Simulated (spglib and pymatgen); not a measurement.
```cif
data_Cu2Zr4
_chemical_formula_sum 'Zr4 Cu2'
_space_group_name_H-M_alt 'I4/mmm'
_space_group_IT_number 139
_space_group_name_Hall '-I 4 2'
_cell_length_a 3.22167
_cell_length_b 3.22167
_cell_length_c 11.17816
_cell_angle_alpha 90.000
_cell_angle_beta 90.000
_cell_angle_gamma 90.000
loop_
_atom_site_label
_atom_site_type_symbol
_atom_site_symmetry_multiplicity
_atom_site_Wyckoff_symbol
_atom_site_fract_x
_atom_site_fract_y
_atom_site_fract_z
_atom_site_occupancy
Zr1 Zr 4 e 0.00000 0.00000 0.34627 1
Cu1 Cu 2 a 0.00000 0.00000 0.00000 1
```

Problem. What layers does a cut along (001) meet, and what is the surface unit cell?

Solution. Surface mesh 3.222 Å × 3.222 Å, angle 90.0°, area 10.38 Å². The stacking repeats (up to a lateral shift) every 5.589 Å. Layers (atoms within 0.1 Å grouped), per mesh:

```csv
layer,height (Å),atoms,gap to next (Å)
1,0.00,Zr,1.72
2,1.72,Cu,1.72
3,3.44,Zr,2.15
```

Structure: Materials Project mp-193, relaxed with DFT. Analysis: spglib and pymatgen, 0.01 Å.
